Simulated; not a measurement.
MgO (space group P3m1)

```
MgO
1.0
    3.22575     0.00000     0.00000
   -1.61287     2.79358     0.00000
    0.00000     0.00000    15.30510
Mg O
6 6
Direct
  0.66667   0.33333   0.64816
  0.66667   0.33333   0.97934
  0.00000   0.00000   0.81375
  0.00000   0.00000   0.48196
  0.00000   0.00000   0.14754
  0.33333   0.66667   0.31376
  0.66667   0.33333   0.85162
  0.66667   0.33333   0.52040
  0.00000   0.00000   0.01851
  0.00000   0.00000   0.68603
  0.00000   0.00000   0.35293
  0.33333   0.66667   0.18599
```

The slice is a (0001) plane (indices of the conventional cell) through the point (0.000, 0.000, 0.814) (fractional), spanned by u = [110] and v = [1 -1 0] in vectors of this cell: u (3.23 Å) and v (5.59 Å, at 90° to u). It covers one period; positions are fractions (u, v).

The numbers are results of LDA (plane waves to 420 eV, PAW, scalar-relativistic), not measurements. k mesh 9×9×2. Inside the PAW spheres the values are not all-electron values, and peaks at nuclei hang on which shells count as valence. MgO was relaxed with its symmetry unable to fall. The relaxation of MgO began in Cm and ended in this group. This structure of MgO comes from the Materials Project and wasn't matched to a measured cell, so whether it has been observed is unchecked; the measured ambient cells at hand have space group No. 225.

### Question
Predict the map of the valence electron density on the slice.

### Answer
```tsv
v \ u	0.00	0.17	0.33	0.50	0.67	0.83
0.94	1.1	0.0	-1.1	-1.1	-1.1	0.0
0.84	-0.5	-0.8	-1.2	-1.4	-1.2	-0.8
0.75	0.0	-0.3	-0.9	-1.3	-0.9	-0.3
0.66	0.3	-0.1	-0.7	-0.8	-0.7	-0.1
0.56	-0.1	-0.4	0.1	1.1	0.1	-0.4
0.47	-0.8	-0.9	0.4	1.4	0.4	-0.9
0.38	-1.3	-1.2	-0.7	-0.2	-0.7	-1.2
0.28	-1.3	-1.0	-0.5	-0.2	-0.5	-1.0
0.19	-1.1	-0.8	-0.1	0.3	-0.1	-0.8
0.09	0.6	-0.4	-0.2	0.1	-0.2	-0.4
0.00	1.5	0.5	-0.7	-0.6	-0.7	0.5
```

Values: log₁₀ of the valence density in e/Å³. The scale is logarithmic, as a density can span decades between atoms and voids.
